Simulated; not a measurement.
A starting guess for LaN:

```
CELL_PARAMETERS angstrom
     10.30772     0.00000     0.00000
      0.00000     3.58358     0.00000
      0.00000     0.00000     4.23335
ATOMIC_POSITIONS crystal
  La 0.12210 0.25000 0.12770
  La 0.37790 0.75000 0.62770
  La 0.87790 0.75000 0.87230
  La 0.62210 0.25000 0.37230
  N  0.84950 0.25000 0.50230
  N  0.65050 0.75000 0.00230
  N  0.15050 0.75000 0.49770
  N  0.34950 0.25000 0.99770
```

What pressure and largest force component does the unnamed program at the PBE level (PAW) find here?

-3.9 GPa and 1.73 eV/Å.

Cell and atoms are relaxed under the start's symmetry. What changes?

The volume shrinks by 3.9 % and the energy changes by -429 meV/atom; space group Pnma. Structure at the end of this first relaxation, on a coarse k-mesh:
```
CELL_PARAMETERS angstrom
     10.62578     0.00000     0.00000
      0.00000     3.76081     0.00000
      0.00000     0.00000     3.75925
ATOMIC_POSITIONS crystal
  La 0.12388 0.25000 0.26072
  La 0.37612 0.75000 0.76072
  La 0.87612 0.75000 0.73928
  La 0.62388 0.25000 0.23928
  N  0.87942 0.25000 0.27496
  N  0.62058 0.75000 0.77496
  N  0.12058 0.75000 0.72504
  N  0.37942 0.25000 0.22504
```

The start of the workflow was typed in or built on a structure type; neither database checked (COD, Materials Project) lists it. COD files the formula under space group No. 225 (rocksalt). The start is a hypothetical cell, and it relaxes to a slightly distorted rocksalt structure, described in a Pnma cell. The PBE relaxation kept the symmetry of its start; whether a distortion lowers the energy is not shown. Scalar-relativistic: spin–orbit coupling is off unless named, which matters more the heavier the elements.

Potentials: the earlier of the program's two PAW sets.
